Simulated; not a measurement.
## Relaxation: EuF2

The command:

```bash
dft run input.yaml --threads 2 --pin off --max-ram 4096MiB --backend cpu --events-out ev --progress --plain --runs-dir out
```

input.yaml:

```yaml
crystal:
  lattice:
    - [2.99258618, 2.99258618, 0.0]
    - [-2.99258618, 2.99258618, 0.0]
    - [0.0, 0.0, 5.98517237]
  atoms:
    - { symbol: Eu, position: [0.0, 0.0, 0.0], spin: 7.0 }
    - { symbol: Eu, position: [0.5, 0.5, 0.5], spin: 7.0 }
    - { symbol: F, position: [0.5, 0.0, 0.25] }
    - { symbol: F, position: [0.0, 0.5, 0.75] }
    - { symbol: F, position: [0.5, 0.0, 0.75] }
    - { symbol: F, position: [0.0, 0.5, 0.25] }
kpoints:
  mp_grid: { grid: [6, 6, 4], shift: [0, 0, 0] }
magnetization:
  spin_polarized: true
scf:
  occupations: { method: fermi_dirac }
  lower_state_search: "off"
hamiltonian:
  pseudopotentials: { kind: paw }
  xc: r2scan
  hubbard:
    projectors: all-electron-ortho-atomic
    sites: [{ species: Eu, l: f, u_eff: 2.16 }]
basis:
  ecutwfc: 500
  fft_grid_basis: typed
relax:
  max_steps: 40
  cell: { p_target: 0.0 }
  f_tol: 0.03
output:
  forces: true
  stress: true
  eigenvalues: true
  bader: true
  populations: true
  elf: true
  write_potential: true
  volumetric_format: npy
  dos:
    e_range: [-12, 8]
    de: 0.05
    projected: { site_lists: { Eu: [Eu], F: [F] } }
  write_density: true
checkpoint:
  read: saved_state
```

Origin of the cell: a known structure type with other elements, at an estimated volume, so it need not be a known compound.

The smearing width isn't typed, so it takes its default of 0.1 eV.

The saved state is a converged single point of the same cell, with its larger moments on Eu1 up, Eu2 up.

Steps («new basis» is an SCF on plane waves selected anew at the same cell):

```tsv
step	ΔF (meV/atom)	max force component (eV/Å)	P (GPa)	volume (Å³)	SCF iterations	step was
1	0.0	0.000	-5.31	107.20	9	accepted
2	-9.8	0.000	5.96	92.15	12	accepted
3	-26.7	0.000	-0.79	99.54	10	accepted
4	-27.3	0.000	-0.03	98.53	8	accepted
5	-26.0	0.000	0.00	98.53	9	new basis
```

Before:

Space group Fm-3m (No. 225); the run's cell has a = 4.232 Å, b = 4.232 Å, c = 5.985 Å, α = 90.00°, β = 90.00°, γ = 90.00°. Shortest distances: Eu–F 2.59 Å, F–F 2.99 Å.

After:

Space group Fm-3m (No. 225); the run's cell has a = 4.115 Å, b = 4.115 Å, c = 5.819 Å, α = 90.00°, β = 90.00°, γ = 90.00°. Shortest distances: Eu–F 2.52 Å, F–F 2.91 Å.

```xyz
6
Lattice="2.9096 2.9096 0.0000 -2.9096 2.9096 0.0000 0.0000 0.0000 5.8192" Properties=species:S:1:pos:R:3 pbc="T T T"
Eu    0.0000    0.0000    0.0000
Eu    0.0000    2.9096    2.9096
F     1.4548    1.4548    1.4548
F    -1.4548    1.4548    4.3644
F     1.4548    1.4548    4.3644
F    -1.4548    1.4548    1.4548
```

```yaml
Free_energy_lowered_by: 26.0 meV/atom
Volume_change: -8.09 %
Final_pressure: 0.00 GPa
Relaxation_steps_listed: 5
Site_moments_at_the_end_small_spheres_which_read_low: Eu1 +6.8, Eu2 +6.8 μB
Total_moment: 14.00 μB
```

Caveats: no spin-orbit coupling, though heavy elements are present; the magnetic state was chosen at the start cell and may not be the lowest after relaxing; the relaxation held the start's symmetry, so the end may be a saddle point.

Time: 2.3 min on 2 threads of Arm Neoverse V2, with other jobs on the host, peak memory 0.9 GiB, from a saved density.
